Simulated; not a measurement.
GeTe (alpha-GeTe type, space group R3m)

```yaml
crystal:
  lattice:
    - [2.09351, 1.20869, 3.68680]
    - [-2.09351, 1.20869, 3.68680]
    - [0.00000, -2.41737, 3.68680]
  atoms:
    - { symbol: Ge, position: [0.23184, 0.23184, 0.23184] }
    - { symbol: Te, position: [0.76816, 0.76816, 0.76816] }
```

In this cell atom 1 (Ge, nearest neighbour Te at 2.815 Å; its periodic images, 4.19 Å or more away, move with it) is moved by s along Cartesian z, unit vector (0.000, 0.000, 1.000); all other atoms and the cell stay fixed.

Method: r2SCAN (plane waves to 500 eV, PAW, scalar-relativistic). k mesh 8×8×8 (Γ-centred), Fermi-Dirac smearing 0.05 eV. E stands for the smeared free energy. As the smearing reaches across the gap at some points, energies and forces of such displacements shift with the k mesh and the smearing. GeTe was relaxed with its symmetry unable to fall. Spin-orbit coupling is left out, though Te is heavy. ΔE is measured from the undisplaced structure. The last digit holds for this mesh only.

```csv
s (Å),ΔE (meV/cell)
-0.280,200.3
-0.224,125.0
-0.168,67.8
-0.112,28.6
-0.056,6.5
0.000,0.0
0.056,7.0
0.112,24.7
0.168,49.4
0.224,76.6
0.280,101.7
```

### Question
What force constant k = d²E/ds² at s = 0 does the table give?

### Answer
4.3 eV/Å². It is the second difference of the nearest points, corrected with the next pair.

### Question
With k = 4.32 eV/Å² from the forces, is the well harmonic out to s = 0.280 Å?

### Answer
½ks² = 169 meV/cell against the computed 102 meV/cell, so the well is softer than harmonic there.

(For displaced atoms, the force is minus the slope of the energy, and its curvature is a force constant, which sets phonon frequencies.)
